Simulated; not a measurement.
Hf$_{2}$CF$_{2}$:
```
CELL_PARAMETERS angstrom
      3.27453     0.00000     0.00000
     -1.63726     2.83582     0.00000
      0.00000     0.00000    37.00000
ATOMIC_POSITIONS crystal
  F  0.33333 0.66667 0.43102
  Hf 0.66667 0.33333 0.46756
  C  0.00000 0.00000 0.50000
  Hf 0.33333 0.66667 0.53244
  F  0.66667 0.33333 0.56898
```
The layer is periodic in x and y and isolated along z.

In-plane strain on the PBE-relaxed layer, atoms relaxed; PBE in a plane-wave PAW code. Strained cells keep their symmetry and size, so buckling under compression is not allowed; words on stability below refer to the unstrained layer.

| strain x / y (%) | ΔE (meV/atom) | tension xx (N/m) | tension yy (N/m) | thickness (Å) | work function (eV) |
|---|---|---|---|---|---|
| -4 / -4 | 43.7 | -9.06 | -9.06 | 5.32 | 3.93 |
| -2 / -2 | [?] | [?] | [?] | [?] | [?] |
| -1 / 0 | 1.1 | -1.82 | -0.55 | 5.12 | 3.68 |
| 0 / 0 | 0.0 | 0.01 | 0.01 | 5.10 | 3.66 |
| 1 / 0 | [?] | [?] | [?] | [?] | [?] |
| 2 / 2 | 10.7 | 4.43 | 4.43 | 5.03 | 3.63 |
| 4 / 4 | 41.2 | 8.24 | 8.24 | 4.95 | 3.62 |

Question: Fill in the missing entries.

Answer: 
- 1 / 0, ΔE (meV/atom): 1.1
- 1 / 0, tension xx (N/m): 1.80
- 1 / 0, tension yy (N/m): 0.51
- 1 / 0, thickness (Å): 5.08
- 1 / 0, work function (eV): 3.65
- -2 / -2, ΔE (meV/atom): 11.0
- -2 / -2, tension xx (N/m): -4.91
- -2 / -2, tension yy (N/m): -4.91
- -2 / -2, thickness (Å): 5.19
- -2 / -2, work function (eV): 3.73

Space group P-3m1 (M2XT2 MXene (fcc sites)-type). The layer was typed in or built on a layer type; whether it exists free-standing was not checked. The PBE relaxation kept the symmetry of its start; whether a distortion lowers the energy is not shown. The run is not spin-polarised. Spin–orbit coupling is left out wherever it is not named.

Potentials: the later of the program's two PAW sets.
